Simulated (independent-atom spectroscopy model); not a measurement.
Calculated: refractive index n = 1 − δ + i β from Henke atomic scattering factors, independent atoms; the tables cover 30 eV to 30 keV.

The intended calculation: CaAgF₅, density 3.461 g/cm³, photon energy 9251.7 eV.

Question: The run returned δ = 7.793e-07 and β = 3.166e-08. What was wrong with the input?

Answer: The density was typed ten times too small, and δ and β scale with it. The sound input gives δ = 7.793e-06 and β = 3.166e-07. The typed input was:

```yaml
formula: CaAgF5
density: 0.3461   # g/cm3
photon_energy: 9251.7   # eV
```
